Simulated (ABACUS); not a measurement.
Worked estimates from a calculation on Bi2Se3 (R-3m, 5 atoms in the cell; from Materials Project mp-541837, lattice scaled a little)

```xyz
5
Lattice="2.1309 1.2303 10.1438 -2.1309 1.2303 10.1438 0.0000 -2.4605 10.1438" Properties=species:S:1:pos:R:3 pbc="T T T"
Bi     0.0000     0.0000    12.1251
Bi     0.0000     0.0000    18.3064
Se     0.0000     0.0000     0.0000
Se     0.0000     0.0000     6.5646
Se     0.0000     0.0000    23.8669
```

Method: PBEsol, numerical atomic orbitals TZDP (confined pseudo-atomic orbitals with Gaussian additions; energy shift 0.01 Ry), PseudoDojo 0.4 standard norm-conserving PBEsol (tails mended) pseudopotentials run with ABACUS.

Main settings: basis = TZDP numerical atomic orbitals, energy shift 0.01 Ry; KPT = Gamma 4 4 4 0 0 0; basis_type = lcao; dft_functional = PBESOL; ecutwfc = 100 Ry; smearing_method = gaussian; smearing_sigma = 0.00146997 Ry; potentials = PseudoDojo 0.4 standard norm-conserving PBEsol (tails mended).

Spin-orbit coupling is left out, which matters for bands and gaps with elements this heavy. The atom-centred basis is finite, which shifts total energies, pressures, gaps and forces against plane waves. The structure comes from a collection of computed structures, made at another level of theory; the collection holds predicted forms beside known ones. Its lattice was then scaled.

The cell was also run at V = 157.961 Å³ (F = -14332.82450 eV, P = -5.34 GPa) and V = 161.152 Å³ (F = -14332.70948 eV, P = -6.19 GPa), scaled uniformly; the base has V = 159.557 Å³, P = -5.78 GPa and F₀ = -14332.76914 eV.

Problem. Check the pressure against the energies, and estimate the bulk modulus.

Solution. P = −dF/dV ≈ −(0.11502 eV)/(3.191 Å³) = -0.03605 eV/Å³; times 160.218 GPa per eV/Å³ this is -5.78 GPa, against -5.78 GPa from the stress tensor. B = −V dP/dV ≈ −159.557 × (-0.85 GPa)/(3.191 Å³) = 43 GPa at this volume. The curvature of the energies, B = V (F₊ + F₋ − 2F₀)/(ΔV/2)², gives 43 GPa. Shape and fractional positions were held, which usually makes B too large where they are free.

The atomic orbitals were generated for these runs; they are not ABACUS's published sets and were checked against plane waves on a few crystals only.

“Tails mended”: in these copies of the files the far tail of each local potential was reset to the Coulomb form.
